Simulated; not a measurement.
**SbSe2 and its competing phases**

Method: DFT PBE, scalar-relativistic, plane waves, PAW. Settings: cutoff 420 eV, Γ-centred meshes spaced at most about 0.3 Å⁻¹, and about 0.25 Å⁻¹ or finer for metals (2π included), Gaussian smearing. No spin polarisation.

Formation energies are uncorrected and refer to the elements' standard structures at the same level.

Temperature and zero-point effects are left out. No dispersion correction is applied, so the spacing and binding between layers, chains or molecules are poorly described (SbSe2 P6mm, Sb2Se3 Pnma). Spin–orbit coupling, which can matter for Sb, is left out. In SbSe2 P6mm an odd number of electrons in the primitive cell allows no gap without spin; a larger cell or a magnetic state could open one. The reference form of Se is held partly by dispersion forces, which this level lacks.

The competitors are the elements and 2 reference phases of this chemical system (from databases or known types: Sb2Se3, SbSe), relaxed at the same level; other known phases may be missing.

The candidate was reached from: random cell.

```
Sb Se
1.0
     4.90591    0.00000    0.00000
    -2.45296    4.24865    0.00000
     0.00000    0.00000    3.76223
Sb Se
1 2
Direct
  0.00000 0.00000 0.78514
  0.33333 0.66667 0.51883
  0.66667 0.33333 0.51883
```

**Question.** Where does it stand against these competitors?

**Answer.** Not stable. Its formation energy is 0.305 eV/atom. The lowest competing mixture at this composition is this:

```tsv
phase	space group	source	share of atoms	ΔE_f (eV/atom)
Se	-	element	0.1667	0.000
Sb2Se3	Pnma (No. 62)	Materials Project	0.8333	-0.263
```

The mixture lies at -0.219 eV/atom, and the candidate lies 0.52 eV/atom above it. The candidate matches no cell in the subsets of the Crystallography Open Database and the Materials Project at hand. The margin is far too high for a likely synthesis.
